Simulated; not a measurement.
AcB (rocksalt structure)

The computed numbers are results of PBE, scalar-relativistic (no spin polarisation) in a plane-wave PAW code at 600 eV, Γ-centred 7×7×7 mesh, 0.05 eV Gaussian smearing; PAW files: the program's generated set soft_2.

```
CELL_PARAMETERS angstrom
0.00000 5.88400 5.88400
2.94200 0.00000 2.94200
2.94200 2.94200 0.00000
ATOMIC_POSITIONS crystal
Ac 0.25000 0.50000 0.50000
B 0.00000 0.00000 0.00000
Ac 0.75000 0.50000 0.50000
B 0.50000 0.00000 0.00000
```

The structure was built from a prototype; whether the compound forms in it isn't claimed.

The cell above (space group Fm-3m at a tolerance of 0.05 Å) comes from a relaxation within its symmetry on a finer mesh. All atoms were then moved at random (spread 0.05 Å) and the cell was relaxed without symmetry at fixed volume.

Problem. What does it relax into?

Solution. It doesn't stay. The energy falls by 27.9 meV/atom and the symmetry goes from Fm-3m to C2/c (No. 15, tolerance 0.05 Å). It stays metallic.

The relaxed cell:

```
CELL_PARAMETERS angstrom
-0.00380 5.68171 5.68188
3.15121 0.00014 2.83890
3.15455 2.84216 -0.00320
ATOMIC_POSITIONS crystal
Ac 0.24987 0.49702 0.50662
B 0.99915 0.02232 0.98796
Ac 0.74961 0.49952 0.50573
B 0.49991 0.97392 0.02613
```

Conventional cell at that tolerance: a = 7.48 Å, b = 4.02 Å, c = 7.48 Å, α = 90.00°, β = 115.01°, γ = 90.00°.

| step (a selection, trial steps included) | E − E(end) (meV/atom) |
| --- | --- |
| 1 | 30.3 |
| 2 | 32.5 |
| 3 | 20.3 |
| 4 | 8.8 |
| 5 | 1.2 |
| 6 | 0.9 |
| 7 | 0.8 |
| 8 | 0.0 |
| 9 | 0.0 |

Scalar-relativistic only: spin–orbit splittings of the heavy atoms' levels are missing. The k-mesh is coarse, so small energy differences aren't converged.

Wall time of the runs with 4 atoms in the input, where recorded: PBE single point, 4 s; PBE fixed-volume relaxation, 4.4 min. They ran on 2 threads (processor not recorded). The times give a sense of scale, and aren't a controlled comparison. The program was a development build.
